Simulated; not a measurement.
The end point of a relaxation of SnS2. Space group Fd-3m (No. 227), cubic Laves (MgCu2 type). Calculation: PBEsol (plane waves to 420 eV, PAW, scalar-relativistic).

```xyz
6
Lattice="0.0000 3.8593 3.8593 3.8593 0.0000 3.8593 3.8593 3.8593 0.0000" Properties=species:S:1:pos:R:3 pbc="T T T"
S      0.9648     0.9648     0.9648
S      0.9648     2.8945     2.8945
S      2.8945     0.9648     2.8945
S      2.8945     2.8945     0.9648
Sn     5.7890     5.7890     5.7890
Sn     3.8593     3.8593     3.8593
```

Volume per atom: 19.16 Å³
Band gap: no gap (metallic)
Density of states at the Fermi level: about 1.0 states/eV/atom (0.05 eV Fermi–Dirac broadening, 11×11×11 k-mesh)
Shortest distances: S–S 2.73 Å; S–Sn 3.20 Å; Sn–Sn 3.34 Å
k-mesh: 11×11×11

Band energies at high-symmetry points (eV from the Fermi level; labels of this space group; no spin-orbit coupling), from −5 eV up to 1.2 eV:

| point | energies |
|---|---|
| Γ | -4.36 -4.36 -4.36 -1.71 -1.71 -1.71 0.62 0.62 0.62 |
| X | -4.40 -4.40 -4.25 -4.25 -2.73 -2.73 -2.56 -2.56 -1.65 -1.65 |
| U | -4.87 -4.01 -2.76 -2.26 -1.92 -1.88 -1.72 -1.39 0.04 0.13 |
| K | -4.87 -4.01 -2.76 -2.26 -1.92 -1.88 -1.72 -1.39 0.04 0.13 |
| L | -3.44 -3.44 -2.84 -2.84 -2.80 -1.47 0.30 0.69 1.04 1.04 |
| W | -3.31 -3.31 -3.17 -3.17 -2.31 -2.31 -0.89 -0.89 0.42 0.42 0.61 0.61 |

No spin polarisation in the result.

The run could not lower the symmetry of its start; a shaken copy of this end point relaxes with PBEsol to P1 (No. 1), 0.68 eV/atom lower.

The first start was generated by placing the elements on the sites of a structure type. Materials Project lists a structure of SnS2 in the same space group, Fd-3m (No. 227); the sites were not compared with it, nor with measured phases. Known forms of SnS2 include space group No. 164.
